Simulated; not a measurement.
A starting guess for NiSb:

```yaml
crystal:
  lattice:
    - [3.11977, 0.00000, 0.00000]
    - [0.00000, 3.11977, 0.00000]
    - [0.00000, 0.00000, 3.11977]
  atoms:
    - { symbol: Ni, position: [0.00000, 0.00000, 0.00000] }
    - { symbol: Sb, position: [0.50000, 0.50000, 0.50000] }
```

Spin-polarised; directions of the starting spins, atom by atom: ↑ 0.

### Question
What pressure does DFT-r²SCAN with PAW potentials find here?

### Answer
16.5 GPa.

### Question
Cell and atoms are relaxed under the start's symmetry. What changes?

### Answer
The volume grows by 11.8 % and the energy changes by -83 meV/atom; space group Pm-3m. Structure at the end of this first relaxation, on a coarse k-mesh:
```yaml
crystal:
  lattice:
    - [3.23791, 0.00000, 0.00000]
    - [0.00000, 3.23791, 0.00000]
    - [0.00000, 0.00000, 3.23791]
  atoms:
    - { symbol: Ni, position: [0.00000, 0.00000, 0.00000] }
    - { symbol: Sb, position: [0.50000, 0.50000, 0.50000] }
```

A made-up cell: these elements were put on the sites of a structure type; neither database checked (COD, Materials Project) lists it. COD files the formula under space group No. 194. Its standing as an ambient phase is unchecked. The r²SCAN relaxation kept the symmetry of its start; its stability against distortions is not shown here. The relaxation began spin-polarised and did not keep its starting moment: about 0.15 μB per cell was left at its end. This state is not shown to be the lowest. The cell computed holds one magnetic atom, so no antiferromagnetic order was within reach. Spin–orbit coupling is left out wherever it is not named.

Potentials: the earlier of the program's two PAW sets. The files were generated under PBE; for other functionals the program regenerates the frozen cores, and for LDA and PBEsol the local potential too.
